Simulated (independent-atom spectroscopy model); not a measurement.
Photoelectron survey of TiFeH₂

Material: TiFeH₂, density 5.646 g/cm³ (from a cell in the Crystallography Open Database). Simulated without chemical shifts from Dirac-Slater cross sections, dipole angular factors and TPP-2M paths; analyser transmission is flat. The TPP-2M gap parameter is set to 0, which shortens the paths if the solid is an insulator. Listed are full shells bound by more than 14 eV, with kinetic energy above 150 eV and area above 1 % of the strongest (a doublet is listed only if both partners pass the cuts on binding and kinetic energy, and then whole if its stronger partner passes 1 %); Auger lines and the 2s levels of N, O and F are left out, and shallow levels are bands in real solids.

Conditions: photon energy 1486.7 eV, 45° between source and analyser.

Peaks as binding energy (eV) (assignment, relative intensity): 32.6 (Ti 3p, 12.5), 52.7 (Fe 3p, 24.9), 58.7 (Ti 3s, 6.5), 91.3 (Fe 3s, 10.1), 453.8 (Ti 2p3/2, 60.4), 460.2 (Ti 2p1/2, 31.1), 560.9 (Ti 2s, 32.6), 706.8 (Fe 2p3/2, 100.0), 719.9 (Fe 2p1/2, 51.3), 844.6 (Fe 2s, 34.9).

Q: How do the shares of the listed intensity compare with the atomic fractions?

A: Fe: 60.7 % of the intensity, 25.0 % of the atoms; Ti: 39.3 % of the intensity, 25.0 % of the atoms. Subshell cross sections and mean free paths differ from peak to peak. No peak is listed for H (not excited, outside the range or under the cut).
